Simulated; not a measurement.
Consider the following.

Ti3SiC2:
```cif
data_C4Si2Ti6
_chemical_formula_sum 'Si2 C4 Ti6'
_space_group_name_H-M_alt 'P63/mmc'
_space_group_IT_number 194
_space_group_name_Hall '-P 6c 2c'
_cell_length_a 3.07218
_cell_length_b 3.07218
_cell_length_c 17.72745
_cell_angle_alpha 90.000
_cell_angle_beta 90.000
_cell_angle_gamma 120.000
loop_
_atom_site_label
_atom_site_type_symbol
_atom_site_symmetry_multiplicity
_atom_site_Wyckoff_symbol
_atom_site_fract_x
_atom_site_fract_y
_atom_site_fract_z
_atom_site_occupancy
Si1 Si 2 b 0.00000 0.00000 0.25000 1
C1 C 4 f 0.66667 0.33333 0.07231 1
Ti1 Ti 4 f 0.33333 0.66667 0.13488 1
Ti2 Ti 2 a 0.00000 0.00000 0.00000 1
```

This is the PBE-relaxed structure.

### Question
All from the unnamed program at the PBE level (PAW), unless another level is named. Estimate the electronic character.

### Answer
metallic (no gap).

### Question
And the density of states at the Fermi level?

### Answer
0.36 states/eV per atom (mean over ±0.08 eV).

### Question
Predict the formation energy from the elements (no fitted shifts).

### Answer
-0.84 eV/atom.

Space group P6_3/mmc. The cell was relaxed with PBE under the symmetry of its start. The run is not spin-polarised. The references are the lowest solids computed at this level, not always the standard phases.

Potentials: the later of the program's two PAW sets.
